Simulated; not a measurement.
Each is relaxed and computed with PBE in a plane-wave PAW code. Which is the only metal?
A) GeS2, anatase
B) SiGe, Pmma (Si on 2e, Si on 2f, Ge on 2e, Ge on 2f)
C) Ge2Pd, MoSi2 or CaC2 type
D) GeSe, relaxed from a wurtzite start

C, Ge2Pd, MoSi2 or CaC2 type. Ge2Pd: metal; GeS2: gap 0.59 eV (indirect); SiGe: gap 0.37 eV (indirect); GeSe: gap 0.91 eV (indirect). Constructed cells (a structure type filled with these elements, in neither database checked): Ge2Pd, MoSi2 or CaC2 type; GeS2, anatase; GeSe, wurtzite. Typed or built starts, not in the databases checked: SiGe, Pmma (Si on 2e, Si on 2f, Ge on 2e, Ge on 2f). Not the usual ambient phase: GeS2, anatase; GeSe, wurtzite. GeSe flattened as it relaxed: its Ge–Se layers are nearly planar, far from wurtzite's tetrahedra, and its gap is that of this flattened structure. All cells were relaxed under the symmetry of their starts (and spin orders); stability against distortions was not tested throughout. Rows with no word on spin ran without spin polarisation. Spin–orbit coupling is left out wherever it is not named.

Potentials: the later of the program's two PAW sets.
